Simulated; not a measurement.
Cu3Au (Cu3Au type), conventional cell a = b = c = 3.735 Å, α = β = γ = 90.00°. The calculation uses the primitive cell of 4 atoms, to which meshes and values per cell refer.

Grid over V/V₀ and (c/a)/(c/a)₀, subscript 0 meaning the relaxed cell; the conventional c axis lies along z; no internal relaxation.

Computed with r2SCAN (plane waves to 500 eV, PAW, scalar-relativistic). k mesh 13×13×13 (Γ-centred), Fermi-Dirac smearing 0.05 eV. E stands for the smeared free energy. With partly filled bands, the response to shear is sensitive to the k mesh, so small differences along c/a are uncertain. Cu3Au is run without spin polarisation. Cu3Au was relaxed with its symmetry unable to fall. Spin-orbit coupling is left out, though Au is heavy. The zero of ΔE is the relaxed starting cell.

Estimate the ΔE (meV/atom) for all points of the grid V/V₀ = 0.920, 0.960, 1.000, 1.040, 1.080 by (c/a)/(c/a)₀ = 0.880, 0.940, 1.000, 1.060, 1.120.

ΔE (meV/atom), with V/V₀ across and (c/a)/(c/a)₀ down:

```
(c/a)/(c/a)₀ \ V/V₀  0.920  0.960  1.000  1.040  1.080
-------------------  -----  -----  -----  -----  -----
0.880                   74     33     20     28     53
0.940                   57     18      6     15     41
1.000                   50     11      0     10     36
1.060                   58     19      7     16     41
1.120                   84     42     28     35     59
```

(Under strain, the slope of the energy per volume gives the stress and its curvature an elastic modulus.)
